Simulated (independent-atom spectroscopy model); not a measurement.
## Neutron scattering length density of BaGaGeH

Material: BaGaGeH, density 5.335 g/cm³ (from a cell in the Crystallography Open Database). Calculated from tabulated bound coherent scattering lengths (real part) and cross sections, with absorption scaled as 1/v; nuclear scattering only.

Wavelength 2.36 Å, hydrogen as deuterium at the same cell volume (the density given is that of the natural compound).

- Scattering length density: 3.12 × 10⁻⁶ Å⁻²
- Critical q: 0.0125 Å⁻¹
- Absorption coefficient: 0.0909 cm⁻¹
- Incoherent coefficient: 0.0291 cm⁻¹
- N × coherent cross section (no crystal structure): 0.274 cm⁻¹
- 1/e length, absorption and incoherent: 83.3 mm
- X-ray scattering length density at Cu Kα (rₑNΣf₁, Henke): 37.6 × 10⁻⁶ Å⁻²
